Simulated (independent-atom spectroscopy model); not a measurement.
Model calculation of the refractive index n = 1 − δ + i β from Henke atomic scattering factors, independent atoms; the tables cover 30 eV to 30 keV.

The intended calculation: NdSI, density 5.426 g/cm³, photon energy 5414.7 eV.

Q: This was typed. What does the program do?

```yaml
formula: NdSI
density: 5426   # g/cm3
photon_energy: 5414.7   # eV
```

A: It runs and returns δ = 2.951e-02, β = 4.786e-03. The density was typed in kg/m³, 1000 times too large, and δ and β scale with it. The sound input gives δ = 2.951e-05 and β = 4.786e-06.
